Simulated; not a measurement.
ZrS in space group P4/nmm (No. 129; Zr on 2c, S on 2c), plane-wave PAW r²SCAN, all energies at zero smearing, with the estimated change up to a 700 eV cutoff added, with one set of potentials and settings (totals compare only within such a set). Cell of 4 atoms (2 Zr, 2 S): -10208.364 eV.

| element | reference phase | E (eV/atom) |
|---|---|---|
| Zr | P6_3/mmc, 2 atoms in the cell | -4195.0260 |
| S | P2/c, 32 atoms in the cell | -905.8156 |

Formation energy per atom, worked out: (-10208.364 − 2×(-4195.0260) − 2×(-905.8156))/4 = -1.670 eV/atom (-161 kJ per mol of atoms), at 0 K, without zero-point energy or fitted corrections.

The first step of the workflow began from a Materials Project structure, measured or hypothetical; the Crystallography Open Database files this formula in space group No. 129, but the cells were not matched. Its standing as an ambient phase is unchecked. Symmetry was held in the r²SCAN relaxation; its stability against distortions is not shown here. No spin polarisation was allowed. The references are the lowest solids computed at this level, not always the standard phases.

Potentials: the later of the program's two PAW sets.
